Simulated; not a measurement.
The guess for TiH was proposed by analogy with related compounds (P4_2/mmc, No. 131). Its size is a guess.

Space group P4_2/mmc (No. 131). a = 2.990 Å, b = 2.990 Å, c = 4.650 Å, α = 90.00°, β = 90.00°, γ = 90.00°
```tsv
atom	site	symmetry	x	y	z
Ti	2c	mmm.	0.0000	0.5000	0.0000
H	2e	-4m2	0.0000	0.0000	0.7500
```

Theory: DFT PBE, scalar-relativistic, plane waves, PAW. Cutoff 420 eV, Gaussian smearing, Γ-centred meshes. Cell and atoms relax first on a coarse mesh, the cell is then made exact in the group found at 0.06 to 0.08 Å, and last on a converged mesh; the steps can't lower the symmetry of their start. No spin polarisation.

A guess keeps its type if space group and coordination stay and the shape of the cell changes little (axis ratios within about 15 %, angles within 6°); the volume may change.

Task: Does it keep its structure type, or change into something else?

Result: It keeps its type. The symmetry stays P4_2/mmc (No. 131). The end has the cooperite type. The volume per atom shrinks by 3.8 %, from 10.4 to 10.0 Å³. The shortest distance goes from 1.89 Å (Ti–H) to 1.87 Å (Ti–H). The ratio c/a of the conventional cell changes by a factor of 1.00. Counting neighbours within 15 % of an atom's shortest distance, the start has H 4, Ti 4 and the end H 4, Ti 4.

The last run used a 12×12×8 mesh (in the run's order of axes) for its 4-atom cell and Gaussian smearing of 0.10 eV. A structure relaxed within its symmetry needn't be a true minimum.

Wall time of the runs with 4 atoms in the input, where recorded: PBE single point, 9.9 s; PBE cell relaxation (2 runs), 13 to 45 s each. They ran on one thread of Intel Xeon at 2.5 GHz (Skylake/Cascade Lake). Launch command: `dft run input.yaml --threads 1 --pin off --max-ram 2560MiB --backend cpu --events-out ev --progress --plain --runs-dir out`. Each time covers all that its run computed. The hosts were shared, and the program was a development build.
